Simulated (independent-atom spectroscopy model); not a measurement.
Ba₂YRuO₆: microprobe k-ratios

Material: Ba₂YRuO₆, density 6.422 g/cm³ (from a cell in the Crystallography Open Database). k-ratios are calculated against notional pure-element standards by Monte Carlo with 8000 tracks; absorption is included, secondary fluorescence is not, and H to Be give no line. Absorption of lines under 1 keV comes from tables that are poor there, so their k-ratios are uncertain by tens of per cent; lines near an edge of the matrix are ill-defined too.

Input settings:

```yaml
task: "epma"
elements: ["Ba", "Y", "Ru", "O"]
counts: [2, 1, 1, 6]
density: 6.422   # g/cm^3
beam_energy: 15.0   # keV
take_off_angle: 40   # deg
```

Beam 15 keV at normal incidence, take-off angle 40°.

```tsv
line	mass share (%)	k-ratio	k / mass fraction	escaping fraction	mean depth (nm)
Ba Lα	49.0	0.427	0.87	0.91	230
Y Lα	15.9	0.126	0.79	0.65	270
Ru Lα	18.0	0.152	0.84	0.75	260
O Kα	17.1	0.0743	0.43	0.22	300
```

Run: 0.68 s of CPU time on 1 thread of Intel(R) Xeon(R) Processor @ 2.60GHz (shared host), peak memory 0.87 GiB. The time includes the standards where they had not yet been cached.
